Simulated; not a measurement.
Data:

AgI:
Space group F-43m (No. 216); a = b = c = 6.5756 Å, α = β = γ = 90.00°

```tsv
atom	site	symmetry	x	y	z
Ag	4a	-43m	0.0000	0.0000	0.0000
I	4d	-43m	0.7500	0.7500	0.7500
```
(The calculation used a cell of 2 atoms; values per cell refer to that cell.)

This is the r²SCAN-relaxed structure.

All from the unnamed program at the r²SCAN level (PAW), unless another level is named. Predict the hole effective mass, band 2 of 3 at the edge.

0.76 along [100], 0.76 along [110], 1.5 along [111] (mₑ).

What about the band gap?

1.82 eV (direct).

Predict the gap with spin–orbit coupling.

1.60 eV.

What about the electron effective mass?

0.20 mₑ (isotropic).

Next, the HSE06 gap on the r²SCAN cell?

2.50 eV.

Symmetry was held in the r²SCAN relaxation. No spin polarisation was allowed. Scalar-relativistic: spin–orbit coupling is off unless named, which matters more the heavier the elements.

Potentials: the earlier of the program's two PAW sets.
